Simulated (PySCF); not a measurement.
Data sheet of C2H7NOSi2 (SMILES CC1=N[SiH2]O[SiH2]1)

| quantity | value | level | conditions |
|---|---|---|---|
| dipole moment | 1.66 D | B3LYP/def2-TZVP, PySCF | [1] |
| dipole moment | 1.68 D | CAM-B3LYP/def2-TZVP, PySCF | [2] |
| dipole moment | 1.58 D | PBE/def2-TZVP, PySCF | [1] |
| dipole moment | 1.53 D | PBE/def2-TZVP, PySCF | [2] |
| highest occupied level | -6.74 eV | B3LYP/def2-TZVP, PySCF | [1] |
| highest occupied level | -8.28 eV | CAM-B3LYP/def2-TZVP, PySCF | [2] |
| highest occupied level | -5.66 eV | PBE/def2-TZVP, PySCF | [1] |
| highest occupied level | -5.62 eV | PBE/def2-TZVP, PySCF | [2] |
| mean static polarisability | 81.3 bohr³ | B3LYP/def2-TZVP, PySCF | [1] |
| mean static polarisability | 79.4 bohr³ | CAM-B3LYP/def2-TZVP, PySCF | [2] |
| mean static polarisability | 85.0 bohr³ | PBE/def2-TZVP, PySCF | [1] |
| mean static polarisability | 85.0 bohr³ | PBE/def2-TZVP, PySCF | [2] |
| orbital gap | 5.43 eV | B3LYP/def2-TZVP, PySCF | [1] |
| orbital gap | 8.44 eV | CAM-B3LYP/def2-TZVP, PySCF | [2] |
| orbital gap | 3.49 eV | PBE/def2-TZVP, PySCF | [2] |
| orbital gap | 3.50 eV | PBE/def2-TZVP, PySCF | [1] |

[1] gas phase, geometry r2SCAN-D4/def2-SVP. [2] gas phase, geometry B3LYP-D3(BJ)/def2-SVP.

Read each number with its level of theory.
